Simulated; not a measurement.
HfTe$_{2}$:
```
HfTe2
1.0
    1.94279     1.12167     6.84637
   -1.94279     1.12167     6.84637
    0.00000    -2.24334     6.84637
Hf Te
1 2
Direct
  0.00000   0.00000   0.00000
  0.24574   0.24574   0.24574
  0.75426   0.75426   0.75426
```

Relaxed with PBE+D3(BJ). Special points in fractions of this cell's reciprocal vectors: Γ (0.000, 0.000, 0.000); T (0.500, 0.500, 0.500); H2 (0.815, 0.185, 0.500); H0 (0.500, -0.185, 0.185); L (0.500, 0.000, 0.000); S0 (0.342, -0.342, 0.000); S2 (0.658, 0.000, 0.342); F (0.500, 0.000, 0.500).

Question: List the band energies nearest the Fermi level at these points for DFT-PBE+D3(BJ) with PAW potentials.

Answer: In eV from the Fermi level; about four levels below and three above (degenerate sets whole), none deeper than 8.9 eV; points with the same levels are listed once.

```
k                     below                above
--  -----------------------  -------------------
Γ   -5.37 -1.94 -1.94 -0.04       0.62 0.62 0.76
T   -3.94 -2.64 -1.87 -1.87  0.37 0.37 1.04 1.04
H2  -3.47 -3.10 -2.16 -1.84       1.63 1.68 2.43
L   -3.25 -2.27 -1.99 -0.76       0.08 2.69 2.84
S0  -3.61 -3.04 -2.24 -1.86       1.55 1.91 2.31
F   -2.05 -1.72 -1.17 -0.31       2.69 2.72 3.01
```

Space group R-3m. A made-up cell: these elements were put on the sites of a structure type; neither database checked (COD, Materials Project) lists it. Its standing as an ambient phase is unchecked. Symmetry was held in the PBE+D3(BJ) relaxation; its stability against distortions is not shown here. The run is not spin-polarised. Scalar-relativistic: spin–orbit coupling is off unless named, which matters more the heavier the elements.

Potentials: the earlier of the program's two PAW sets.
